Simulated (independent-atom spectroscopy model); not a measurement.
Calculated: angle-resolved photoelectron peak ratio of a uniform film on a substrate, with effective attenuation lengths from TPP-2M inelastic mean free paths (nominal band gaps) corrected for elastic scattering by the single-scattering albedo, Dirac-Hartree-Slater cross sections, magic-angle geometry in the dipole approximation. Angles are from the surface normal. Film Al (2.63 g/cm³) on MgO (3.58 g/cm³), photon energy 1253.6 eV, peaks Al 2s (film) and O 1s (substrate).

Attenuation lengths: 2.37 nm for the film peak in the film, 1.62 nm for the substrate peak in the film and 1.59 nm in the substrate.

Task: The model is R = R∞·[1 − exp(−d/(L_f cos θ))]/exp(−d/(L_s cos θ)), with L_f and L_s the lengths of the film and substrate peaks in the film, and R∞ = 0.3938 the ratio of the two bulk signals. How thick is the film?

```
emission angle (°)  film/substrate ratio
                 0                  2.11
                10                  2.19
                20                  2.47
                30                  3.06
                40                  4.33
                45                  5.52
                50                  7.53
                55                  11.3
```

Result: d = 3.2 nm. At normal emission 1 − exp(−d/L_f) = 0.740 and exp(−d/L_s) = 0.138, which gives R ≈ 2.11.
